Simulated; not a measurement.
The cell whose phonons are given is a generated cell of AlNi: the first start was made by placing the elements on the sites of a structure type, and the end was not matched to a known phase here, so it may be hypothetical. Known forms of AlNi include space group No. 221.

Phonons of a relaxed structure of AlNi by density-functional perturbation theory (low response-accuracy setting, no LO–TO term) at Γ and zone-boundary points with q components 0 or ½ of the primitive reciprocal vectors. These are PBE (plane waves to 420 eV, PAW, scalar-relativistic) values and carry that method's errors. Γ-centred k-mesh 20×20×20, Fermi–Dirac smearing 0.05 eV. The values are rounded to 5 cm⁻¹; in metals and narrow-gap cells they move by 10 % and more with mesh and smearing.

```
AlNi
1.0
   -1.32928     2.06438     2.47760
    1.32928    -2.06438     2.47760
    1.32928     2.06438    -2.47760
Ni Al
1 1
Direct
  0.00000   0.00000   0.00000
  0.50000   0.50000   0.00000
```

Space group Immm (No. 71).

Task: Are there soft modes? Where, and how strong?

Result: It is dynamically unstable: imaginary modes at T (½, ½, 0) (185i cm⁻¹).

Task: Give the phonon wavenumbers.

Result: 
```tsv
q	wavenumbers (cm⁻¹; i marks imaginary)
Γ	0 (×3), 200, 215, 320
S (½, 0, 0)	65, 105, 175, 185, 240, 320
R (0, ½, 0)	85, 160, 185 (×2), 295, 395
T (½, ½, 0)	185i, 40i, 170, 220, 310, 385
```

Task: The atoms are displaced along the most unstable mode at T (½, ½, 0) (largest move 0.15 Å) and cell and atoms are relaxed. What results?

Result: The pattern moves Ni by 0.73, Al by 1.00 (largest amplitude of each element, relative to the largest of all) and lowers the symmetry to C2/c (No. 15) in a cell of 4 atoms. On relaxation it does not go back: it reaches I4₁/amd (No. 141), 0.36 eV/atom below the parent; volume -9.9 %.

```cif
data_Al4Ni4
_chemical_formula_sum 'Ni4 Al4'
_space_group_name_H-M_alt 'I41/amd :1'
_space_group_IT_number 141
_space_group_name_Hall 'I 4bw 2bw -1bw'
_cell_length_a 3.50245
_cell_length_b 3.50245
_cell_length_c 7.98998
_cell_angle_alpha 90.000
_cell_angle_beta 90.000
_cell_angle_gamma 90.000
loop_
_atom_site_label
_atom_site_type_symbol
_atom_site_symmetry_multiplicity
_atom_site_Wyckoff_symbol
_atom_site_fract_x
_atom_site_fract_y
_atom_site_fract_z
_atom_site_occupancy
Ni1 Ni 4 b 0.00000 0.00000 0.50000 1
Al1 Al 4 a 0.00000 0.00000 0.00000 1
```
(The calculation used a cell of 4 atoms; values per cell refer to that cell.)

No spin polarisation in the result. A magnetic state may lie lower.
